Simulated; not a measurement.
Consider the following.

Tl$_{3}$VSe$_{4}$:
```
CELL_PARAMETERS angstrom
     -3.91268     3.91268     3.91268
      3.91268    -3.91268     3.91268
      3.91268     3.91268    -3.91268
ATOMIC_POSITIONS crystal
  V  0.00000 0.00000 0.00000
  Tl 0.50000 0.50000 0.00000
  Tl 0.00000 0.50000 0.50000
  Tl 0.50000 0.00000 0.50000
  Se 0.66327 0.66327 0.66327
  Se 0.33673 0.00000 0.00000
  Se 0.00000 0.00000 0.33673
  Se 0.00000 0.33673 0.00000
```

This is the r²SCAN-relaxed structure.

Q: All from DFT-r²SCAN with PAW potentials, unless another level is named. Predict the Bader charges.

A: V +1.43, Tl +0.57, Se -0.79 e.

Space group I-43m. The first step of the workflow began from a Materials Project structure, measured or hypothetical; the Crystallography Open Database copy checked does not list it. Whether it is the stable phase at ambient conditions was not checked. The cell was relaxed with r²SCAN under the symmetry of its start; its stability against distortions is not shown here. No spin polarisation was allowed. Spin–orbit coupling is left out wherever it is not named.

Potentials: the later of the program's two PAW sets.
